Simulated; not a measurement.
A starting guess for Al:

```
CELL_PARAMETERS angstrom
      0.00000     2.02500     2.02500
      2.02500     0.00000     2.02500
      2.02500     2.02500     0.00000
ATOMIC_POSITIONS crystal
  Al 0.00000 0.00000 0.00000
```

Problem. What pressure does PBE in a plane-wave PAW code find here?

Solution. -0.8 GPa.

Problem. Cell and atoms are relaxed under the start's symmetry. What changes?

Solution. The volume shrinks by 1.0 % and the energy changes by 0 meV/atom; space group Fm-3m. Structure at the end of this first relaxation, on a 14×14×14 k-mesh:
```
CELL_PARAMETERS angstrom
      0.00000     2.01828     2.01828
      2.01828     0.00000     2.01828
      2.01828     2.01828     0.00000
ATOMIC_POSITIONS crystal
  Al 0.00000 0.00000 0.00000
```

The PBE relaxation kept the symmetry of its start.

Potentials: the earlier of the program's two PAW sets.
